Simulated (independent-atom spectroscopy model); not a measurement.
# Simulated characterisation of CeSnRu

Density 8.7 g/cm³ (from a DFT-relaxed cell); formula mass 360 g/mol; mass fractions Ce 38.9 %, Sn 33.0 %, Ru 28.1 %.

**Electron-excited X-ray lines.** Simulated for a thin foil from relativistic binary-encounter-Bethe cross sections with tabulated yields, Coster-Kronig feeding and branching; no absorption or detector response. Only a fixed set of main lines is modelled (Kα, Kβ; from Sc Lℓ, Lη, Lα, Lβ1-4,6,15, Lγ1-3; from Gd Mα and Mβ, which are rough), and Siegbahn partners within 80 eV are merged at their weighted mean. Lines under 0.5 % are left out.

Conditions: 200 keV beam, spectrum up to 20 keV.

| energy (keV) | assignment | relative intensity |
| --- | --- | --- |
| 2.253 | Ru Lℓ | 3.8 |
| 2.382 | Ru Lη | 1.1 |
| 2.558 | Ru Lα1,2 | 100.0 |
| 2.683 | Ru Lβ1 | 36.2 |
| 2.755 | Ru Lβ3,4 | 8.3 |
| 2.763 | Ru Lβ6 | 0.68 |
| 2.836 | Ru Lβ2,15 | 5.5 |
| 2.965 | Ru Lγ1 | 2.0 |
| 3.045 | Sn Lℓ | 3.4 |
| 3.181 | Ru Lγ2,3 | 1.4 |
| 3.272 | Sn Lη | 1.1 |
| 3.443 | Sn Lα1,2 | 90.7 |
| 3.663 | Sn Lβ1 | 38.4 |
| 3.734 | Sn Lβ3,4 | 16.0 |
| 3.792 | Sn Lβ6 | 0.69 |
| 3.905 | Sn Lβ2,15 | 10.7 |
| 4.132 | Sn Lγ1 | 4.6 |
| 4.289 | Ce Lℓ | 3.4 |
| 4.376 | Sn Lγ2,3 | 3.2 |
| 4.730 | Ce Lη | 1.1 |
| 4.838 | Ce Lα1,2 | 87.4 |
| 5.263 | Ce Lβ1 | 38.7 |
| 5.276 | Ce Lβ4 | 5.9 |
| 5.363 | Ce Lβ3 | 8.9 |
| 5.434 | Ce Lβ6 | 0.78 |
| 5.613 | Ce Lβ2,15 | 14.1 |
| 6.054 | Ce Lγ1 | 6.4 |
| 6.335 | Ce Lγ2,3 | 3.5 |
| 19.150 | Ru Kα2 | 13.5 |
| 19.279 | Ru Kα1 | 25.6 |

**Photoelectron survey.** Simulated without chemical shifts from Dirac-Slater cross sections, dipole angular factors and TPP-2M paths; analyser transmission is flat. The TPP-2M gap parameter is set to 0, which shortens the paths if the solid is an insulator. At this photon energy non-dipole terms are ignored and TPP-2M is extrapolated. Listed are full shells bound by more than 14 eV, with kinetic energy above 150 eV and area above 1 % of the strongest (a doublet is listed only if both partners pass the cuts on binding and kinetic energy, and then whole if its stronger partner passes 1 %); Auger lines and the 2s levels of N, O and F are left out, and shallow levels are bands in real solids.

Conditions: photon energy 2984.3 eV, 90° between source and analyser.

| binding energy (eV) | assignment | relative intensity |
| --- | --- | --- |
| 17.0 | Ce 5p3/2 | 4.3 |
| 19.8 | Ce 5p1/2 | 2.3 |
| 23.9 | Sn 4d5/2 | 6.8 |
| 24.9 | Sn 4d3/2 | 4.9 |
| 37.8 | Ce 5s | 2.6 |
| 43.2 | Ru 4p3/2 | 8.1 |
| 46.3 | Ru 4p1/2 | 4.3 |
| 75.0 | Ru 4s | 5.4 |
| 83.6 | Sn 4p | 22.5 |
| 109.0 | Ce 4d | 35.8 |
| 137.1 | Sn 4s | 8.2 |
| 206.5 | Ce 4p3/2 | 27.0 |
| 223.2 | Ce 4p1/2 | 14.0 |
| 280.0 | Ru 3d5/2 | 23.0 |
| 284.2 | Ru 3d3/2 | 16.2 |
| 291.0 | Ce 4s | 12.8 |
| 461.5 | Ru 3p3/2 | 47.8 |
| 483.3 | Ru 3p1/2 | 25.1 |
| 484.9 | Sn 3d5/2 | 48.8 |
| 493.2 | Sn 3d3/2 | 34.5 |
| 586.1 | Ru 3s | 24.7 |
| 714.6 | Sn 3p3/2 | 68.7 |
| 756.5 | Sn 3p1/2 | 35.4 |
| 883.8 | Ce 3d5/2 | 100.0 |
| 884.7 | Sn 3s | 30.2 |
| 902.4 | Ce 3d3/2 | 70.8 |
| 1187.0 | Ce 3p3/2 | 89.3 |
| 1274.0 | Ce 3p1/2 | 43.6 |
| 1436.0 | Ce 3s | 32.2 |

**X-ray optical constants.** Computed refractive index n = 1 − δ + iβ (Henke tables, independent atoms, no near-edge structure). The attenuation length counts photoabsorption alone, and no critical angle is given where β exceeds 0.3 δ.

```tsv
hν (eV)	δ	β	attenuation length (μm)	critical angle (°)
217	1.144e-02	2.320e-03	0.196	8.67
929.7	9.772e-04	9.817e-04	0.108	–
2293.2	2.566e-04	5.187e-05	0.829	1.30
4340	7.265e-05	1.472e-05	1.54	0.691
6403.8	3.508e-05	6.219e-06	2.48	0.480
6930.3	3.073e-05	4.990e-06	2.85	0.449
8047.8	2.330e-05	2.923e-06	4.19	0.391
17479.3	4.929e-06	1.636e-07	34.5	0.180
26200	2.174e-06	6.986e-08	53.9	0.119
27500	1.969e-06	5.844e-08	61.4	0.114
```

The total electron density is 2.21 per Å³.
